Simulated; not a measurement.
Relaxed candidate structures of VBiO4, calculated with spin polarisation allowed (parallel starting moments):

A. P2/c (No. 13), mP12; a = 4.7592 Å, b = 3.7897 Å, c = 9.4804 Å, α = 90.00°, β = 99.77°, γ = 90.00°; V 2f (0.500, 0.319, 0.250); O 4g (0.316, 0.042, 0.340); O 4g (0.239, 0.505, 0.117); Bi 2a (0.000, 0.000, 0.000)

B. I-42m (No. 121), tI12; a = b = 5.0917 Å, c = 6.2661 Å, α = β = γ = 90.00°; Bi 2a (0.000, 0.000, 0.000); O 8i (0.308, 0.308, 0.161); V 2b (0.000, 0.000, 0.500)

C. I4₁/amd, origin choice 1 (No. 141), tI24, AFLOW prototype A4BC_tI24_141_h_b_a (as in ZrSiO4); a = b = 7.3037 Å, c = 6.4047 Å, α = β = γ = 90.00°; O 16h (0.319, 0.000, 0.080); V 4b (0.000, 0.000, 0.500); Bi 4a (0.000, 0.000, 0.000)

D. I-4 (No. 82), tI12; a = 6.0860 Å, b = 6.0860 Å, c = 8.8667 Å, α = 90.00°, β = 90.00°, γ = 90.00°; V 2d (0.500, 0.000, 0.250); O 8g (0.714, 0.085, 0.140); Bi 2a (0.000, 0.000, 0.000)

E. P-3m1 (No. 164), hP6; a = b = 3.6392 Å, c = 8.0362 Å, α = β = 90.00°, γ = 120.00°; Bi 1b (0.000, 0.000, 0.500); O 2d (0.667, 0.333, 0.415); O 2c (0.000, 0.000, 0.210); V 1a (0.000, 0.000, 0.000)

Problem. Rank these by energy per atom (lowest first), as PBEsol (plane waves to 420 eV, PAW, scalar-relativistic) gives it.

Solution. C (reference, the lowest among the structures calculated here), B (+0.086 eV/atom), A (+0.132 eV/atom), D (+0.186 eV/atom), E (+1.36 eV/atom)

Problem. Which candidates keep a magnetic moment?

Solution. A: no moment; B: no moment; C: no moment; D: no moment; E: ferromagnetic, net 0.27 μB/atom.

Problem. Which candidates are metallic at this level, and what gaps do the others have?

Solution. No gap: E. A: 1.76 eV (no spin-orbit coupling); B: 2.53 eV (no spin-orbit coupling); C: 2.54 eV (no spin-orbit coupling); D: 2.63 eV (no spin-orbit coupling).

1 run with a doubtful electronic state, a coarser numerical grid, an end not at rest or a source that can't be used is left out. 1 generated cell of layers, chains or molecules, poorly bound without dispersion, is left out. Each run could gain symmetry but not lose that of its start, so entries can be saddle points. All of these are generated cells (placed on structure types, drawn at random, substituted or restacked) that were not matched to a known phase here. Each structure is listed in the lowest spin state found for it. The real structure of this composition may not be among these. Static energies at zero pressure. The runs use different k-meshes, so differences are rounded accordingly. Spin states reached: non-magnetic, ferromagnetic; non-magnetic ones ran without spin or lost their moments; spin orders were not searched systematically. The d or f electrons are treated with no Hubbard U. Spin-orbit coupling is missing; with elements this heavy it can move band edges by tenths of an eV or more. Gaps of cells over 8 atoms come from the SCF mesh and high-symmetry points alone.
